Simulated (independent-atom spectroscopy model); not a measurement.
Ho₂Mn₃Sb₃O₁₄: electron backscattering and penetration

Material: Ho₂Mn₃Sb₃O₁₄, density 6.574 g/cm³ (from a DFT-relaxed cell). Monte Carlo simulation with 6000 electron tracks, free-atom Dirac elastic cross sections and the Joy-Luo stopping power; no straggling, secondaries or channelling.

Beam tilt 0° from the normal.

| beam (keV) | backscatter coefficient | mean exit energy / beam energy | depth holding 99 % of tracks (nm) | median deposition depth (nm) | radius holding 90 % of exits (nm) |
| --- | --- | --- | --- | --- | --- |
| 10 | 0.33 | 0.71 | 470 | 140 | 240 |
| 30 | 0.35 | 0.71 | 2800 | 830 | 1600 |
| 50 | 0.36 | 0.71 | 6400 | 1900 | 3700 |

Run: 2.9 s of CPU time on 1 thread of Intel(R) Xeon(R) Processor @ 2.60GHz (shared host), peak memory 0.87 GiB.
